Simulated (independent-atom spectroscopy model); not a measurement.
## X-ray reflectivity of SiC / SrTiO₃

Model calculation of the specular X-ray reflectivity by Parratt recursion with Névot-Croce roughness and Henke factors; no beam divergence or background; θ is the grazing angle of incidence, not 2θ. Photon energy 6930.3 eV; layers from the top.

```csv
layer,density (g/cm³),thickness (nm),roughness of its top (nm)
SiC,2.75,2.74,0.77
SrTiO₃,5.12,substrate,0.91
```

```csv
θ (°),log₁₀ R
0.1,-0.01
0.15,-0.02
0.2,-0.03
0.25,-0.04
0.3,-0.06
0.35,-0.16
0.4,-0.85
0.45,-1.34
0.5,-1.71
0.55,-2.04
0.6,-2.35
0.65,-2.65
0.7,-2.94
0.75,-3.24
0.8,-3.55
0.85,-3.87
0.9,-4.19
0.95,-4.47
1,-4.64
1.05,-4.69
1.1,-4.66
1.15,-4.63
1.2,-4.60
1.25,-4.60
1.3,-4.62
1.35,-4.65
1.4,-4.69
1.45,-4.74
1.5,-4.81
1.55,-4.88
1.6,-4.97
1.65,-5.06
1.7,-5.15
1.75,-5.26
1.8,-5.37
1.85,-5.49
1.9,-5.61
1.95,-5.74
2,-5.87
2.05,-6.01
2.1,-6.16
2.15,-6.31
2.2,-6.46
2.25,-6.62
2.3,-6.78
2.35,-6.95
2.4,-7.12
2.45,-7.29
2.5,-7.45
2.55,-7.62
2.6,-7.78
2.65,-7.94
2.7,-8.09
2.75,-8.24
2.8,-8.38
2.85,-8.51
2.9,-8.64
2.95,-8.77
3,-8.89
```

The reflectivity stays below one half from 0.4° on. Away from its ends the grid shows 1 minimum deeper than 0.02 in log₁₀ R, and log₁₀ R is -8.9 at 3°.
